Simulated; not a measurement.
Simulated powder pattern, Ag Kα, λ = 0.560885 Å (kinematic, ideal powder, no thermal factors, no anomalous dispersion; the 30 strongest lines at most, above 1 %, up to 2θ = 30°):

| 2θ (°) | I/Imax (%) |
|---|---|
| 9.28 | 14 |
| 10.86 | 42 |
| 12.70 | 100 |
| 13.12 | 26 |
| 13.13 | 47 |
| 15.74 | 19 |
| 15.74 | 31 |
| 17.35 | 21 |
| 17.41 | 21 |
| 19.71 | 4.0 |
| 19.73 | 1.3 |
| 20.55 | 19 |
| 20.57 | 15 |
| 21.58 | 7.7 |
| 21.82 | 35 |
| 21.86 | 12 |
| 23.55 | 12 |
| 24.68 | 15 |
| 24.69 | 14 |
| 26.40 | 1.1 |
| 26.43 | 1.1 |
| 26.99 | 3.3 |
| 27.81 | 10 |
| 27.85 | 6.7 |
| 27.86 | 7.0 |
| 27.88 | 10 |
| 28.05 | 11 |
| 28.09 | 5.1 |
| 29.37 | 7.7 |
| 29.44 | 4.7 |

The pattern belongs to a structure relaxed with the unnamed program at the LDA level (PAW).

### Question
Which compound is it?
(A) ZrSi, Cmcm (Si on 4c, Zr on 4c)
(B) BP, zinc blende
(C) Pd, fcc (Cu type)
(D) BAs, zinc blende

### Answer
A, ZrSi, Cmcm (Si on 4c, Zr on 4c)

### Question
Give the lattice parameters.

### Answer
a = 3.706 Å, b = 9.819 Å, c = 3.718 Å.

A made-up cell: these elements were put on the sites of a structure type; the Crystallography Open Database files this formula in space group No. 63, but the cells were not matched. Whether it is the stable phase at ambient conditions was not checked. The cell was relaxed with LDA under the symmetry of its start; of distortions, only those at the zone centre were tested. No spin polarisation was allowed. The volume moved by -25 % from the start of the relaxation.

Potentials: the later of the program's two PAW sets.
